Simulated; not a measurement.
The relaxed structure here is a generated cell of AlRh: the first start was made by placing the elements on the sites of a structure type, and the end was not matched to a known phase here, so it may be hypothetical.

A relaxed structure of AlRh. Computed with PBE (plane waves to 420 eV, PAW, scalar-relativistic).

```cif
data_Al4Rh4
_chemical_formula_sum 'Al4 Rh4'
_space_group_name_H-M_alt 'P 1'
_space_group_IT_number 1
_cell_length_a 5.23627
_cell_length_b 4.79123
_cell_length_c 4.51478
_cell_angle_alpha 90.000
_cell_angle_beta 90.000
_cell_angle_gamma 90.000
loop_
_space_group_symop_operation_xyz
  'x, y, z'
loop_
_atom_site_label
_atom_site_type_symbol
_atom_site_fract_x
_atom_site_fract_y
_atom_site_fract_z
_atom_site_occupancy
Al1 Al 0.34652 0.42678 0.25000 1
Al2 Al 0.34652 0.07322 0.75000 1
Al3 Al 0.65348 0.92678 0.25000 1
Al4 Al 0.65348 0.57322 0.75000 1
Rh1 Rh 0.84093 0.42612 0.25000 1
Rh2 Rh 0.84093 0.07388 0.75000 1
Rh3 Rh 0.15907 0.92612 0.25000 1
Rh4 Rh 0.15907 0.57388 0.75000 1
```

Question: Determine the symmetry and give the standard cell with its independent sites.

Answer: Space group Pbcm (No. 57); a = 5.236 Å, b = 4.791 Å, c = 4.515 Å, α = β = γ = 90.00°

```tsv
atom	site	symmetry	x	y	z
Al	4d	..m	0.3465	0.4268	0.2500
Rh	4d	..m	0.1591	0.9261	0.2500
```

Question: Give the shortest distances between elements (the closest pairs, up to four, under 3.6 Å).

Answer: Al–Rh 2.56 Å; Rh–Rh 2.82 Å; Al–Al 2.82 Å.

```yaml
volume_per_atom: 14.16 Å³
density: 7.62 g/cm³
band_gap: no gap (metallic)
Density of states at the Fermi level: about 0.45 states/eV/atom (0.05 eV Fermi–Dirac broadening, 9×10×10 k-mesh)
```

No spin polarisation in the result.

The run could not lose the symmetry of its start: the end is stationary, and may be a saddle point rather than a minimum.

It was reached from a disturbed copy of a P4/nmm (No. 129) cell (AFLOW prototype AB_tP4_129_c_c (B11, as in TiCu)), against which it lies -0.07 eV/atom.
